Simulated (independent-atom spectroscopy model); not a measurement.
Model calculation of the specular X-ray reflectivity by Parratt recursion with Névot-Croce roughness and Henke factors; no beam divergence or background; θ is the grazing angle of incidence, not 2θ. Photon energy 6930.3 eV (λ = 1.7890 Å).

Task: A film of VO₂ lies on SrTiO₃ (density 5.12 g/cm³, roughness 0.47 nm). What thickness, density and surface roughness give this curve?

(θ (°), log₁₀ R): (0.070, -0.01), (0.090, -0.02), (0.110, -0.02), (0.130, -0.03), (0.150, -0.03), (0.170, -0.04), (0.190, -0.05), (0.210, -0.06), (0.230, -0.07), (0.250, -0.08), (0.270, -0.10), (0.290, -0.13), (0.310, -0.19), (0.330, -0.42), (0.350, -0.62), (0.370, -0.90), (0.390, -0.99), (0.410, -1.45), (0.430, -1.28), (0.450, -1.39), (0.470, -1.77), (0.490, -1.75), (0.510, -1.65), (0.530, -1.85), (0.550, -2.17), (0.570, -2.07), (0.590, -1.98), (0.610, -2.15), (0.630, -2.46), (0.650, -2.41), (0.670, -2.27), (0.690, -2.36), (0.710, -2.65), (0.730, -2.75), (0.750, -2.57), (0.770, -2.55), (0.790, -2.75), (0.810, -3.02), (0.830, -2.91), (0.850, -2.77), (0.870, -2.84), (0.890, -3.12), (0.910, -3.25), (0.930, -3.05), (0.950, -2.98), (0.970, -3.14), (0.990, -3.43), (1.010, -3.40), (1.030, -3.21), (1.050, -3.21), (1.070, -3.42), (1.090, -3.68), (1.110, -3.54), (1.130, -3.38), (1.150, -3.43), (1.170, -3.69), (1.190, -3.87), (1.210, -3.68), (1.230, -3.55), (1.250, -3.65)

Result: The curve was made with thickness 51.6 nm, density 3.99 g/cm³ and roughness 0.51 nm. In a fit the fringe spacing fixes the thickness, the fringe contrast the density (the film is lighter than the substrate, whose critical angle can dominate), and the decay at high angle the roughness. Three successive clear minima on this grid, from 0.99° to 1.19°, give λ/(2Δsin θ) ≈ 51 nm without a refraction correction.
